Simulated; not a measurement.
Data:

ZnSnN2:
```cif
data_N2SnZn
_chemical_formula_sum 'Sn1 Zn1 N2'
_space_group_name_H-M_alt 'P 1'
_space_group_IT_number 1
_cell_length_a 5.44528
_cell_length_b 5.44528
_cell_length_c 5.44528
_cell_angle_alpha 33.715
_cell_angle_beta 33.715
_cell_angle_gamma 33.715
loop_
_space_group_symop_operation_xyz
  'x, y, z'
loop_
_atom_site_label
_atom_site_type_symbol
_atom_site_fract_x
_atom_site_fract_y
_atom_site_fract_z
_atom_site_occupancy
Sn1 Sn 0.00000 0.00000 0.00000 1
Zn1 Zn 0.50000 0.50000 0.50000 1
N1 N 0.25337 0.25337 0.25337 1
N2 N 0.74663 0.74663 0.74663 1
```

This is the r²SCAN+D4-relaxed structure.

Q: All from DFT-r²SCAN+D4 with PAW potentials, unless another level is named. Predict the Bader charges.

A: Sn +2.15, Zn +1.21, N -1.68 e.

Space group R-3m. A made-up cell: these elements were put on the sites of a structure type; neither database checked (COD, Materials Project) lists it. Its standing as an ambient phase is unchecked. Symmetry was held in the r²SCAN+D4 relaxation; its stability against distortions is not shown here. Spin–orbit coupling is left out wherever it is not named.

Potentials: the earlier of the program's two PAW sets. The files were generated under PBE; for other functionals the program regenerates the frozen cores, and for LDA and PBEsol the local potential too.
